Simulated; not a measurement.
NaTl$_{3}$F$_{6}$ in space group Fm-3m (No. 225; Na on 4a, Tl on 8c, Tl on 4b, F on 24e) under volume change, r²SCAN (plane waves, PAW), shape and atoms relaxed at each volume.

```
V (Å³/atom)  E − E(relaxed) (meV/atom)  P (GPa)  gap on the k-mesh (eV)
-----------  -------------------------  -------  ----------------------
15.359                            24.4     5.71                    3.94
15.865                            10.1     3.42                    3.98
16.371                             2.4     1.54                    4.01
16.878                             0.0     0.00                    4.05
17.384                             2.0    -1.25                    4.09
17.890                             7.7    -2.28                    4.12
18.396                            16.3    -3.11                    4.15
```

Q: What does a third-order Birch–Murnaghan fit give for V₀, B₀ and B′?

A: V₀ = 16.88 Å³/atom, B₀ = 46.3 GPa, B′ = 5.7.

Q: How does the gap respond to pressure near equilibrium?

A: dE_g/d ln V ≈ 1.2 eV, so dE_g/dP = −(dE_g/d ln V)/B₀ ≈ -25 meV/GPa (for the gap sampled on this mesh).

The first step of the workflow began from a Materials Project structure, measured or hypothetical; the Crystallography Open Database copy checked does not list it. Whether it is the stable phase at ambient conditions was not checked. Symmetry was held in the r²SCAN relaxation; its stability against distortions is not shown here. Scalar-relativistic: spin–orbit coupling is off unless named, which matters more the heavier the elements.

Potentials: the later of the program's two PAW sets.
